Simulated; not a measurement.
Input file for the program:

Input:
```yaml
crystal:
  lattice:
    - [5.1484034569, 0.0, 0.0]
    - [-2.5742017284, 4.4586481826, 0.0]
    - [0.0, 0.0, 26.0]
  periodic: [true, true, false]
  atoms:
    - { symbol: C, position: [0.3171644086, 0.1585822043, 0.5] }
    - { symbol: C, position: [0.1585822043, 0.3171644086, 0.5] }
    - { symbol: C, position: [0.8414177957, 0.1585822043, 0.5] }
    - { symbol: C, position: [0.6828355914, 0.8414177957, 0.5] }
    - { symbol: C, position: [0.8414177957, 0.6828355914, 0.5] }
    - { symbol: C, position: [0.1585822043, 0.8414177957, 0.5] }
    - { symbol: B, position: [0.3333333333, 0.6666666667, 0.5] }
    - { symbol: B, position: [0.6666666667, 0.3333333333, 0.5] }
kpoints:
  mp_grid: { grid: [6, 6, 1] }
hamiltonian:
  xc: hse06
  pseudopotentials: { kind: paw }
scf:
  n_extra_bands: 8
  occupations: { method: fixed }
output:
  eigenvalues: true
  eigenstates:
    e_range: [-9.0, 4.9]
    kpoints:
      - [0.0, 0.0, 0.0]  # VBM
      - [0.0, 0.5, 0.0]  # CBM
      - [0.0, 0.0, 0.0]  # GAMMA
      - [0.5, 0.0, 0.0]  # M
      - [0.3333333333, 0.3333333333, 0.0]  # K
```

Output (shortened):

```
Pseudopotential: C, paw, valence charge 4
Pseudopotential: B, paw, valence charge 3
Functional definition: HSE06
davidson cushion auto → on  (no smearing: the cushion is to keep the highest requested band from converging to the state above it …
Crystal: 8 atoms, lattice volume = 596.828 Å³
Basis set: ecut = 420 eV, 11685 PW (Γ)
Bands: 23, of which v1, the nominal top of the filled ones, is band 15 counted from 1 (14 counted from 0)
Symmetry: 24 space group operations
Space group: P6/mmm (ITA 191), of the structure as read, at distance tolerance 8.4e-5 Å
k-points: 7 of 36
SCF iter   1: F=—  HF=-1816.002455 eV  |F-HF|=—  |Δ(HF+E_count)|=         —  Δρ=5.43e-3  dr2=2.56e-1  ethr=1.77e-3  ⟨swp⟩=16.9  Hψ=1125  notcnv=0
preconditioner: auto → none
SCF iter   2: F=—  HF=-1815.944216 eV  |F-HF|=—  |Δ(HF+E_count)|=   5.82e-2  Δρ=2.44e-3  dr2=3.41e-2  ethr=8.54e-4  ⟨swp⟩=3.4  Hψ=474  notcnv=0  defer=1
SCF iter   3: F=—  HF=-1815.938680 eV  |F-HF|=—  |Δ(HF+E_count)|=   5.54e-3  Δρ=1.13e-3  dr2=4.68e-3  ethr=1.14e-4  ⟨swp⟩=4.3  Hψ=484  notcnv=0  defer=4
iter 4 solved again at ethr=1.12e-6 eV; its pass at ethr=1.56e-5 eV (dr2=3.35e-4 eV) is discarded
SCF iter   4: F=—  HF=-1815.940908 eV  |F-HF|=—  |Δ(HF+E_count)|=   2.23e-3  Δρ=2.80e-4  dr2=3.34e-4  ethr=1.12e-6  ⟨swp⟩=4.9  Hψ=915  notcnv=0  defer=6
SCF iter   5: F=-1815.941293 eV  HF=-1815.941281 eV  |F-HF|=1.17e-5  |Δ(HF+E_count)|=   3.73e-4  Δρ=3.82e-5  dr2=6.47e-6  ethr=1.11e-6  ⟨swp⟩=4.9  Hψ=493  notcnv=0  defer=29
SCF 1 stopped early in 5 iterations: F = -1815.941293 eV  dr2 = 6.47e-6
Crystal: 8 atoms, lattice volume = 596.828 Å³
Exchange kernel: α = 0.2500, screened, ω = 0.2079 Å⁻¹, Wigner–Seitz truncation, v(0) = 1046.9163 eV·Å³, q-mesh 6×6×1, nearest image of the exchange supercell L …
Frozen-core exchange: fock
SCF iter   1: F=—  HF=-1816.198139 eV  |F-HF|=—  |Δ(HF+E_count)|=         —  Δρ=2.46e-3  dr2=2.27e-2  ethr=2.16e-7  ⟨swp⟩=14.6  Hψ=1290  notcnv=0
preconditioner: auto → none
SCF iter   2: F=—  HF=-1816.189589 eV  |F-HF|=—  |Δ(HF+E_count)|=   8.55e-3  Δρ=1.01e-3  dr2=3.10e-3  ethr=2.16e-7  ⟨swp⟩=9.1  Hψ=890  notcnv=0  defer=2
SCF iter   3: F=—  HF=-1816.196979 eV  |F-HF|=—  |Δ(HF+E_count)|=   7.39e-3  Δρ=2.80e-4  dr2=2.43e-4  ethr=2.16e-7  ⟨swp⟩=6.3  Hψ=703  notcnv=0  defer=2
SCF iter   4: F=—  HF=-1816.196915 eV  |F-HF|=—  |Δ(HF+E_count)|=   6.41e-5  Δρ=4.97e-5  dr2=2.06e-5  ethr=2.16e-7  ⟨swp⟩=5.3  Hψ=542  notcnv=0  defer=6
SCF iter   5: F=-1816.197047 eV  HF=-1816.197050 eV  |F-HF|=2.77e-6  |Δ(HF+E_count)|=   1.34e-4  Δρ=3.29e-5  dr2=5.24e-6  ethr=2.71e-8  ⟨swp⟩=6.0  Hψ=657  notcnv=0  defer=17
SCF 2 stopped early in 5 iterations: F = -1816.197047 eV  dr2 = 5.24e-6
hybrid outer 1: dexx = +9.695e-3 eV, tail = 3.57e-5 eV
Crystal: 8 atoms, lattice volume = 596.828 Å³
Exchange kernel: α = 0.2500, screened, ω = 0.2079 Å⁻¹, Wigner–Seitz truncation, v(0) = 1046.9163 eV·Å³, q-mesh 6×6×1, nearest image of the exchange supercell L …
Frozen-core exchange: fock
SCF iter   1: F=—  HF=-1816.197187 eV  |F-HF|=—  |Δ(HF+E_count)|=         —  Δρ=1.60e-5  dr2=5.29e-7  ethr=5.95e-7  ⟨swp⟩=4.1  Hψ=406  notcnv=0
preconditioner: auto → none
SCF iter   2: F=—  HF=-1816.197187 eV  |F-HF|=—  |Δ(HF+E_count)|=   1.82e-7  Δρ=5.85e-6  dr2=1.35e-7  ethr=1.65e-9  ⟨swp⟩=5.6  Hψ=632  notcnv=0  defer=6
SCF iter   3: F=-1816.197187 eV  HF=-1816.197187 eV  |F-HF|=9.38e-9  |Δ(HF+E_count)|=   7.25e-9  Δρ=1.60e-6  dr2=5.17e-8  ethr=3.40e-10  ⟨swp⟩=5.4  Hψ=587  notcnv=0  defer=13
SCF 3 converged in 3 iterations: F = -1816.197187 eV  dr2 = 5.17e-8
hybrid outer 2: dexx = +4.484e-7 eV, tail = 1.13e-7 eV, Δε = 3.54e-3 eV (about 2.34e-4 eV left of the loop's levels)
NSCF: frozen V_eff on 5 k-points
hybrid SCF converged: 2 outer / 8 inner (+5 warm-up), last move |dexx| = 4.48e-7 eV, tail = 1.13e-7 eV
Stability not checked (fock_operator)
Free energy (F): -1816.197188 eV
Frozen-core exchange: fock
Harris-Foulkes:  -1816.197188 eV  (|F-HF|=9.38e-9)
Internal energy: -1816.197188 eV  (E = F + TS)
E sigma→0 (E₀):  -1816.197188 eV
Fermi energy:    -6.474707 eV
--- Per-component energies (eV) ---
  E_band       = -401.246079
  E_kinetic    = 635.384236
  E_local      = -21815.702351  (includes V_loc(G=0)·N_el)
  E_nonlocal   = 186.565349
  E_hartree    = 10554.041977
  E_xc         = -283.995275
  E_vxc        = -345.074042  (∫ρ·V_xc dr)
  E_exx        = -64.221936  (= α·E_x^exact, valence–valence)
  E_paw        = -754.785620  (= ΣΔE_a)
  E_vpaw       = -42.051333  (= ΣTr[D̂ρ^β])
  E_aug_tail   = 0.000039  (compensation charges beyond the density's cutoff)
  E_ewald      = 9726.644816
  E_core_change = -0.128422  (= ΣΔE_core)
  E_smearing   =  0.000000  (= −TS)
  E_closure    =  0.000000  (closes the sum)
  Σ components = -1816.197188   (vs F -1816.197188, Δ=-2.27e-13)
  [band-id]    e_kinetic+e_local+e_nonlocal+2·e_hartree+e_vxc+2·e_exx+e_vpaw+e_augmentation_tail = -401.238021   (vs E_band -401.246079, Δ=8.06e-3)
--- Band table (eV; the first three rows and the last of 7) ---
  k-point 0: bands = ["-24.1407", "-19.8664", "-19.8664", "-17.2598", "-17.2598", "-16.1125", "-14.6969", "-11.5504", "-11.5234", "-9.2462", "-9.2462", "-6.6590", "-6.6590", "-6.4747", "-6.4747", "-3.1820", "-1.4711", "-1.4711", "-0.8427", "-0.7581", …
  k-point 1: bands = ["-24.0230", "-20.3714", "-20.0278", "-17.4416", "-16.8550", "-15.5425", "-14.0360", "-11.8083", "-11.3354", "-9.7523", "-9.3045", "-7.1833", "-7.0716", "-6.7584", "-6.7438", "-3.8787", "-1.1976", "-0.6188", "-0.5483", "-0.1122", …
  k-point 2: bands = ["-23.7211", "-21.2276", "-20.2795", "-17.7547", "-15.9505", "-14.2591", "-12.5907", "-12.5749", "-10.9309", "-10.8051", "-9.1969", "-8.5801", "-8.3088", "-7.3946", "-6.8983", "-4.4703", "-0.6170", "0.0774", "0.1223", "0.8147", "1.2422", "1.4864", "2.2410"]
  k-point 6: bands = ["-23.3985", "-21.2973", "-21.2973", "-16.4081", "-16.4081", "-14.2107", "-11.4964", "-11.4964", "-11.0828", "-10.2720", "-10.0565", "-9.1235", "-9.1235", "-8.5071", "-8.5071", "-2.6768", "-2.6768", "1.7272", "1.7411", "1.7411", "2.3320", "2.3320", "2.3550"]
  the weakly bound empty levels are not read free of the cell's end (exact_exchange)
```

Cost: around 11 core-minutes (rough) on shared cores.

The points marked VBM and CBM come from a semilocal run.

The layer was typed in or built on a layer type; whether it exists free-standing was not checked. It is flat by the symmetry kept. The r²SCAN+D4 relaxation kept the symmetry of its start; whether a distortion lowers the energy is not shown.

Potentials: the later of the program's two PAW sets.

The program is a plane-wave DFT code.
